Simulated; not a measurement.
Ca3V2O8:
Space group C2/m (No. 12); a = 9.593 Å, b = 5.392 Å, c = 6.747 Å, α = 90.00°, β = 114.39°, γ = 90.00°

```tsv
atom	site	symmetry	x	y	z
Ca	4i	m	0.1773	0.0000	0.5852
Ca	2a	2/m	0.0000	0.0000	0.0000
V	4i	m	0.3954	0.0000	0.2084
O	8j	1	0.0014	0.2379	0.2976
O	4i	m	0.1814	0.5000	0.0633
O	4i	m	0.2561	0.0000	0.3053
```
(The calculation used a cell of 13 atoms; values per cell refer to that cell.)

Relaxed at zero pressure with LDA in a plane-wave PAW code.

Task: The volume is raised by 3 % and shape and atoms relax at that volume. What pressure results, and how do the axes share the change?

Result: -2.1 GPa; a 2.4 %, b 0.9 %, c -0.6 %; the energy rises by 2 meV/atom.

Task: The gap sampled on the k-mesh is 3.49 eV before. And after?

Result: 3.42 eV.

Task: Give the new structure.

Result: 
Space group C2/m (No. 12); a = 9.8209 Å, b = 5.4379 Å, c = 6.7089 Å, α = 90.00°, β = 113.98°, γ = 90.00°

```
atom  site  symmetry       x       y       z
----  ----  --------  ------  ------  ------
Ca      4i         m  0.1713  0.0000  0.5816
Ca      2a       2/m  0.0000  0.0000  0.0000
V       4i         m  0.3914  0.0000  0.2059
O       8j         1  0.0055  0.2384  0.7070
O       4i         m  0.1827  0.5000  0.0662
O       4i         m  0.2550  0.0000  0.3053
```

The phase is kept; no other phase was compared at this pressure.

The first step of the workflow began from a Materials Project structure, measured or hypothetical; the Crystallography Open Database copy checked does not list it. Its standing as an ambient phase is unchecked. Symmetry was held in the LDA relaxation. At this level the phase is dynamically unstable (imaginary phonons). No spin polarisation was allowed. No Hubbard U is applied.

Potentials: the later of the program's two PAW sets.
